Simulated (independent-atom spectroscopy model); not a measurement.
## X-ray reflectivity of GaP / Hf / Bi₂Se₃ / Si

Calculated: specular X-ray reflectivity by Parratt recursion with Névot-Croce roughness and Henke factors; no beam divergence or background; θ is the grazing angle of incidence, not 2θ. Photon energy 17479.3 eV; layers from the top.

| layer | density (g/cm³) | thickness (nm) | roughness of its top (nm) |
| --- | --- | --- | --- |
| GaP | 3.72 | 19.8 | 0.51 |
| Hf | 12.73 | 7.57 | 0.64 |
| Bi₂Se₃ | 6.05 | 2.26 | 0.43 |
| Si | 2.33 | substrate | 0.17 |

```
θ (°)  log₁₀ R
 0.07    -0.02
 0.09    -0.03
 0.11    -0.06
 0.13    -0.14
 0.15    -0.54
 0.17    -0.22
 0.19    -0.33
 0.21    -0.59
 0.23    -0.60
 0.25    -0.80
 0.27    -1.41
 0.29    -1.92
 0.31    -2.10
 0.33    -2.47
 0.35    -2.33
 0.37    -2.50
 0.39    -2.84
 0.41    -2.43
 0.43    -2.31
 0.45    -2.57
 0.47    -3.17
 0.49    -3.18
 0.51    -2.95
 0.53    -3.10
 0.55    -3.71
 0.57    -6.05
 0.59    -4.34
 0.61    -4.44
 0.63    -3.90
 0.65    -3.60
 0.67    -3.76
 0.69    -3.98
 0.71    -3.59
 0.73    -3.47
 0.75    -3.76
 0.77    -4.21
 0.79    -4.02
 0.81    -4.11
 0.83    -4.96
 0.85    -4.60
 0.87    -4.25
 0.89    -4.48
 0.91    -4.46
 0.93    -4.14
 0.95    -4.18
 0.97    -4.51
 0.99    -4.56
 1.01    -4.48
 1.03    -4.78
 1.05    -5.31
 1.07    -5.00
 1.09    -5.03
 1.11    -5.42
 1.13    -5.18
 1.15    -5.02
 1.17    -5.28
 1.19    -5.59
 1.21    -5.43
 1.23    -5.57
 1.25    -6.30
```

The reflectivity stays below one half from 0.19° on. Away from its ends the grid shows 14 minima deeper than 0.02 in log₁₀ R, and log₁₀ R is -6.3 at 1.25°. Above the critical angle this step would barely resolve the fastest fringes.
